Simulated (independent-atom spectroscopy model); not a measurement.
**Electron backscattering and penetration of PrNiGe₃**

Material: PrNiGe₃, density 7.325 g/cm³ (from a DFT-relaxed cell). Monte Carlo simulation with 6000 electron tracks, free-atom Dirac elastic cross sections and the Joy-Luo stopping power; no straggling, secondaries or channelling.

Input settings:

```yaml
task: "sem"
elements: ["Pr", "Ni", "Ge"]
counts: [1, 1, 3]
density: 7.325   # g/cm^3
beam_energy: [3, 10, 50]   # keV
tilt: 0   # deg
```

Beam tilt 0° from the normal.

```
beam (keV)  backscatter coefficient  mean exit energy / beam energy  depth holding 99 % of tracks (nm)  median deposition depth (nm)  radius holding 90 % of exits (nm)
         3                     0.35                            0.70                                 68                            20                                 33
        10                     0.34                            0.71                                410                           120                                220
        50                     0.36                            0.72                               5800                          1800                               3200
```

Run: 2.1 s of CPU time on 1 thread of Intel(R) Xeon(R) Processor @ 2.60GHz (shared host), peak memory 0.87 GiB.
